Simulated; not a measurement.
Data:

SnS:
```yaml
crystal:
  lattice:
    - [2.01958, -5.65539, 0.00000]
    - [2.01958, 5.65539, 0.00000]
    - [0.00000, 0.00000, 4.03929]
  atoms:
    - { symbol: Sn, position: [0.87655, 0.12345, 0.25000] }
    - { symbol: Sn, position: [0.12345, 0.87655, 0.75000] }
    - { symbol: S, position: [0.64769, 0.35231, 0.25000] }
    - { symbol: S, position: [0.35231, 0.64769, 0.75000] }
```

This is the PBEsol-relaxed structure.

**Question.** All from DFT-PBEsol with PAW potentials, unless another level is named. Predict the electronic character.

**Answer.** no gap, with almost no states at the Fermi level (zero-gap or semimetallic).

**Question.** What about the formation energy from the elements (no fitted shifts)?

**Answer.** -46 kJ/mol-atom.

Space group Cmcm. The workflow started from an entry of the Crystallography Open Database (COD, 905 K), which files this formula under 3 space groups. It is not the phase usual at ambient conditions (space group No. 62). Symmetry was held in the PBEsol relaxation; whether a distortion lowers the energy is not shown. The references are the lowest solids computed at this level, not always the standard phases. Scalar-relativistic: spin–orbit coupling is off unless named, which matters more the heavier the elements.

Potentials: the later of the program's two PAW sets.
